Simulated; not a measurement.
Monolayer Cd(HO)2 (P-3m1 in the vacuum cell, 5 atoms; Cd with 6 neighbours (octahedral), H with 1 neighbours, O with 4 neighbours (tetrahedral)) under equal strain ε along x and y, atoms relaxed, r²SCAN+D4 in a plane-wave PAW code. Strained cells keep size and symmetry, so buckling is not allowed; words on stability below refer to the unstrained layer.

| ε (%) | tension xx (N/m) | gap on the k-mesh (eV) |
|---|---|---|
| -4 | ? | ? |
| -2 | -1.51 | 2.90 |
| 0 | 0.00 | 2.93 |
| 2 | 1.35 | 2.94 |
| 4 | 2.56 | 2.89 |

**Question.** Fit the shown tensions and predict the withheld one.

**Answer.** A parabola gives σ = 0.00 + 71.6ε + (-188)ε² N/m, whose slope estimates C11 + C12. At ε = -0.04 that is -3.16 N/m. The run itself gave -3.17 N/m.

**Question.** Do the same for the gap, with a straight line.

**Answer.** E_g = 2.92 + (-0.10)ε eV gives 2.92 eV. The run gave 2.86 eV, so a line does not hold over the range.

The layer was cut from a bulk entry of the Materials Project (measured or hypothetical); whether that bulk phase is the ambient one, and whether the layer has been isolated, was not checked. The r²SCAN+D4 relaxation kept the symmetry of its start; its stability against distortions is not shown here. Spin–orbit coupling is left out wherever it is not named.

Potentials: the later of the program's two PAW sets.
